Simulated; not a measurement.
BN in space group P6/mmm (No. 191; B on 1b, N on 1a) at seven volumes, plane-wave PAW r²SCAN+D4, shape and atoms relaxed at each. One row is withheld.

```
V (Å³/atom)  P (GPa)
-----------  -------
14.337          1.03
14.809          0.60
15.282          0.27
15.755          0.00
16.227             ?
16.700         -0.35
17.172         -0.46
```

**Question.** Fit the shown pressures and predict the withheld one.

**Answer.** P = (3/2)B₀(x^(7/2) − x^(5/2))[1 + (3/4)(B′ − 4)(x − 1)] with x = (V₀/V)^(2/3). Least squares on the six rows gives V₀ = 15.763 Å³/atom, B₀ = 7.6 GPa, B′ = 7.78. At V = 16.227, x = 0.9808 and P = -0.20 GPa. The run itself gave -0.18 GPa.

The start of the workflow was typed in or built on a structure type; neither database checked (COD, Materials Project) lists it. This chain phase is hypothetical and is none of BN's well-known forms: hexagonal (space group No. 194), cubic (216) and wurtzite (186). The r²SCAN+D4 relaxation straightened the helical B–N chains of the start (P3₁21) into linear chains along c, which raised the symmetry to P6/mmm. At this level the phase is mechanically unstable. The volume moved by 88 % from the start of the relaxation.

Potentials: the later of the program's two PAW sets.
